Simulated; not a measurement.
An input:

Input:
```yaml
crystal:
  lattice:
    - [2.979324954, 0.0, 0.0]
    - [0.0, 2.979324954, 0.0]
    - [0.0, 0.0, 4.3772390709]
  atoms:
    - { symbol: Ti, position: [0.0, 0.0, 0.0] }
    - { symbol: N, position: [0.5, 0.5, 0.0] }
    - { symbol: Mg, position: [0.5, 0.5, 0.5] }
    - { symbol: O, position: [0.0, 0.0, 0.5] }
kpoints:
  mp_grid: { grid: [14, 14, 9] }
basis: { xc_grid: 2 }
hamiltonian:
  xc: pbe
  pseudopotentials: { kind: paw }
scf:
  occupations: { method: gaussian, width: 0.05 }
relax:
  f_tol: 0.01
  max_steps: 60
  cell: { stress_tol: 0.03 }
output: { eigenvalues: true }
```

Q: How many symmetry operations and irreducible k-points will the run report?

A: 16 operations, 180 of 1764 k-points.

Q: With a cutoff of 420 eV, how many plane waves at Γ?

A: 755.

It took roughly 40 core-seconds on shared server cores.

Space group P4/mmm. The start of the workflow was typed in or built on a structure type; neither database checked (COD, Materials Project) lists it. Whether it is the stable phase at ambient conditions was not checked. The PBE relaxation kept the symmetry of its start; its stability against distortions is not shown here. The run is not spin-polarised.

Potentials: the later of the program's two PAW sets.

The program is a plane-wave DFT code.
